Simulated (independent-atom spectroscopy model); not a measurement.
Angle-resolved photoemission from 1.3 nm In₂O₃ on GaAs

Simulated: angle-resolved photoelectron peak ratio of a uniform film on a substrate, with effective attenuation lengths from TPP-2M inelastic mean free paths (nominal band gaps) corrected for elastic scattering by the single-scattering albedo, Dirac-Hartree-Slater cross sections, magic-angle geometry in the dipole approximation. Angles are from the surface normal. Film In₂O₃ (6.47 g/cm³) on GaAs (5.32 g/cm³), photon energy 5414.7 eV, peaks In 2p3/2 (film) and As 2p3/2 (substrate).

Attenuation lengths: 2.40 nm for the film peak in the film, 5.22 nm for the substrate peak in the film and 6.23 nm in the substrate.

The ratio is R = R∞·[1 − exp(−d/(L_f cos θ))]/exp(−d/(L_s cos θ)), with L_f and L_s the first two lengths and R∞ = 2.697 the ratio of the bulk signals, which holds the third.

```
emission angle (°)  film/substrate ratio
                 0                  1.45
                10                  1.47
                20                  1.54
                30                  1.67
                40                  1.89
                45                  2.05
                50                  2.26
                55                  2.54
```
